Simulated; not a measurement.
YB$_{2}$ in space group P6/mmm (No. 191; Y on 1a, B on 2d) at seven volumes, PBE (plane waves, PAW), shape and atoms relaxed at each. One row is withheld.

| V (Å³/atom) | P (GPa) |
|---|---|
| 11.008 | 18.56 |
| 11.371 | 11.45 |
| 11.734 | 5.31 |
| 12.096 | 0.00 |
| 12.459 | -4.59 |
| 12.822 | ? |
| 13.185 | -11.99 |

Problem. Fit the shown pressures and predict the withheld one.

Solution. P = (3/2)B₀(x^(7/2) − x^(5/2))[1 + (3/4)(B′ − 4)(x − 1)] with x = (V₀/V)^(2/3). Least squares on the six rows gives V₀ = 12.097 Å³/atom, B₀ = 164 GPa, B′ = 3.84. At V = 12.822, x = 0.9619 and P = -8.54 GPa. The run itself gave -8.56 GPa.

The workflow started from an entry of the Crystallography Open Database (COD). Whether it is the stable phase at ambient conditions was not checked. The cell was relaxed with PBE under the symmetry of its start; its stability against distortions is not shown here. The run is not spin-polarised.

Potentials: the later of the program's two PAW sets.
